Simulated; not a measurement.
H$_{4}$IN:
```xyz
6
Lattice="-2.5930 3.4884 2.3994 2.5930 -3.4884 2.3994 2.5930 3.4884 -2.3994" Properties=species:S:1:pos:R:3 pbc="T T T"
H     -1.7400     3.4884     1.7433
H      1.7400     3.4884     1.7433
H      0.0000     0.8650     0.5360
H      0.0000     6.1118     0.5360
I      0.0000     3.4884     0.0440
N      0.0000     0.0000     4.7599
```

Cartesian axes are those of the cell as given.

**Question.** Give the high-frequency dielectric tensor and the Born effective charge tensors of the independent atoms from DFPT, LDA (plane waves, PAW).

**Answer.** 
ε∞:
```
3.18  0.00  0.00
0.00  3.21  0.00
0.00  0.00  3.11
```
Z* of atom 1 (H), rows: field, columns: displacement, in e:
```
 0.93   0.00  -0.59
 0.00   0.22   0.00
-0.58   0.00   0.71
```
Z* of atom 3 (H), rows: field, columns: displacement, in e:
```
 0.31   0.00   0.00
 0.00   0.92   0.08
 0.00  -0.02   0.32
```
Z* of atom 5 (I), rows: field, columns: displacement, in e:
```
-1.17   0.00   0.00
 0.00  -1.15   0.00
 0.00   0.00  -1.08
```
Z* of atom 6 (N), rows: field, columns: displacement, in e:
```
-1.31   0.00   0.00
 0.00  -1.12   0.00
 0.00   0.00  -0.98
```

Space group Imm2. The workflow started from a Materials Project entry (that database holds measured and hypothetical structures alike); the Crystallography Open Database copy checked does not list it. Whether it is the stable phase at ambient conditions was not checked. The cell was relaxed with LDA under the symmetry of its start. At this level the phase is dynamically unstable (imaginary phonons). An ionic crystal of NH₄⁺ and I⁻ (ammonium iodide), computed without a dispersion correction. Spin–orbit coupling is left out wherever it is not named.

Potentials: the later of the program's two PAW sets.
